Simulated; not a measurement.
**Calculated electric field gradients for Li3Cu3P2O8**

The cell is a Materials Project structure (computed, not necessarily an observed phase).

```xyz
16
Lattice="5.1097 0.0000 0.0000 -0.0025 5.3856 0.0000 -0.0091 -0.0197 6.2762" Properties=species:S:1:pos:R:3 pbc="T T T"
Li    5.0726    1.7480    4.7252
Li    2.5057    3.6117    4.6977
Li    2.5092    3.6287    1.5793
Cu    2.5103    0.9336    0.0041
Cu    5.0938    4.4449    3.1346
Cu    5.0884    1.7787    1.5382
P     5.0945    4.3961    6.2457
P     2.5451    0.9414    3.1718
O     4.6302    0.4984    6.1836
O     1.5357    4.3076    6.2761
O     4.5306    3.6360    5.0011
O     1.9572    1.6869    4.4137
O     4.0961    1.0019    3.2251
O     2.0811    4.8354    3.1451
O     2.0653    1.7001    1.8851
O     4.4959    3.7580    1.2590
```

Sites (sets of like atoms) are named by element and the number of their first atom in this list.

All values are calculated (DFT, r2SCAN, plane waves and PAW, scalar-relativistic, 500 eV cutoff, Γ-centred 5×5×4 k-points, Fermi–Dirac smearing 0.02 eV), not measured.

Conventions: |V_zz| ≥ |V_yy| ≥ |V_xx|, η = (V_xx − V_yy)/V_zz, C_Q = eQV_zz/h.

⁷Li: I = 3/2, Q = -40.10 mb; ⁶⁵Cu: I = 3/2, Q = -204.0 mb; ¹⁷O: I = 5/2, Q = -25.58 mb. Nuclear quadrupole moments: year-2017 set (Pyykkö).

Q: What field gradients does the calculation give at each kind of site?

A: 

```
site  atoms (order as listed)                                                              first shell  V_zz (10²¹ V/m²)     η  C_Q (MHz)
 Li1                        1                                   4 O at 1.94–2.02 Å; also 1 O at 3.13 Å             0.054  0.99     -0.052
 Li2                        2                                   4 O at 1.98–2.05 Å; also 1 O at 3.10 Å             0.045  0.55     -0.043
 Li3                        3                                   4 O at 1.98–2.02 Å; also 1 O at 3.14 Å             0.038  0.85     -0.037
 Cu4                        4                                   4 O at 2.08–2.21 Å; also 1 O at 3.01 Å              3.05  0.95      -15.0
 Cu5                        5                                   4 O at 2.08–2.19 Å; also 1 O at 3.04 Å              3.29  0.61      -16.2
 Cu6                        6                                   4 O at 2.08–2.12 Å; also 1 O at 3.04 Å              1.18  0.88      -5.82
  P7                        7                                                       4 O at 1.55–1.57 Å             -0.67  0.82          –
  P8                        8                                                       4 O at 1.55–1.57 Å              0.56  0.49          –
  O9                        9  1 P at 1.56 Å, 1 Li at 1.97 Å, 2 Cu at 2.11–2.17 Å; also 1 Cu at 3.01 Å              8.94  0.25      -5.53
 O10                       10                            1 P at 1.55 Å, 2 Li at 1.98 Å, 1 Cu at 2.21 Å              9.01  0.26      -5.57
 O11                       11  1 P at 1.56 Å, 2 Li at 1.98–2.05 Å, 1 Cu at 2.11 Å; also 1 Li at 3.10 Å              8.84  0.37      -5.47
 O12                       12       1 P at 1.56 Å, 2 Li at 2.02 Å, 1 Cu at 2.09 Å; also 1 Li at 3.13 Å              8.86  0.36      -5.48
 O13                       13       1 P at 1.55 Å, 1 Li at 1.94 Å, 1 Cu at 2.11 Å; also 1 Cu at 2.19 Å              8.94  0.19      -5.53
 O14                       14       1 P at 1.56 Å, 2 Li at 2.02 Å, 1 Cu at 2.13 Å; also 1 Cu at 3.04 Å              9.14  0.30      -5.65
 O15                       15  1 P at 1.57 Å, 1 Li at 2.00 Å, 2 Cu at 2.08–2.12 Å; also 1 Cu at 3.04 Å              8.79  0.23      -5.43
 O16                       16       1 P at 1.57 Å, 1 Li at 2.02 Å, 2 Cu at 2.08 Å; also 1 Li at 3.14 Å              8.65  0.21      -5.35
```

At O9, O10, O11, O12, O13 and O14 and others V_zz points along its shortest bond, to P (within 8°) in each case.

P has no stable isotope with a ground-state quadrupole moment in the table, so no C_Q is given.

At this cell the principal stresses reach 5 GPa in size with r2SCAN, which can matter for small gradients. The largest force is 0.5 eV/Å, so the atoms aren't at the calculated equilibrium and relaxing them would move these values. With these PAW files V_zz is typically within 2 to 3 % of all-electron values, but misses above 10 % occur on Li. Where η is near 1 the sign of V_zz means little.

The run took 3.5 min of wall time (3.5 min of CPU time) and 1.1 GiB at its peak, on 1 thread of Arm Neoverse V2 (aarch64; 8 cores open to the job, memory cap 2.5 GiB, no GPU), a shared host with a load of 0.6 a core.
